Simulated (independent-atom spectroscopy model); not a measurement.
## Photoelectron survey of GdCl₃

Material: GdCl₃, density 4.543 g/cm³ (from a cell in the Crystallography Open Database). Peak areas are calculated for a homogeneous solid (computed cross sections, dipole angular factors, TPP-2M paths, tabulated binding energies of the elements, no chemical shifts). The TPP-2M gap parameter is set to 0, which shortens the paths if the solid is an insulator. At this photon energy non-dipole terms are ignored and TPP-2M is extrapolated. Listed are full shells bound by more than 14 eV, with kinetic energy above 150 eV and area above 1 % of the strongest (a doublet is listed only if both partners pass the cuts on binding and kinetic energy, and then whole if its stronger partner passes 1 %); Auger lines and the 2s levels of N, O and F are left out, and shallow levels are bands in real solids.

Conditions: photon energy 2984.3 eV, 54.7° between source and analyser.

Peaks as binding energy (eV) (assignment, relative intensity): 18.0 (Cl 3s, 2.5), 20.0 (Gd 5p, 5.2), 36.0 (Gd 5s, 1.9), 142.6 (Gd 4d, 39.3), 200.0 (Cl 2p3/2, 10.0), 202.0 (Cl 2p1/2, 5.2), 270.0 (Cl 2s, 21.9), 271.0 (Gd 4p3/2, 22.2), 286.0 (Gd 4p1/2, 11.3), 378.6 (Gd 4s, 9.3), 1189.6 (Gd 3d5/2, 100.0), 1221.9 (Gd 3d3/2, 70.2), 1544.0 (Gd 3p3/2, 59.7), 1688.0 (Gd 3p1/2, 27.0), 1881.0 (Gd 3s, 17.0), 2822.0 (Cl 1s, 50.4).

Question: How do the shares of the listed intensity compare with the atomic fractions?

Answer: Gd: 80.1 % of the intensity, 25.0 % of the atoms; Cl: 19.9 % of the intensity, 75.0 % of the atoms. Subshell cross sections and mean free paths differ from peak to peak.
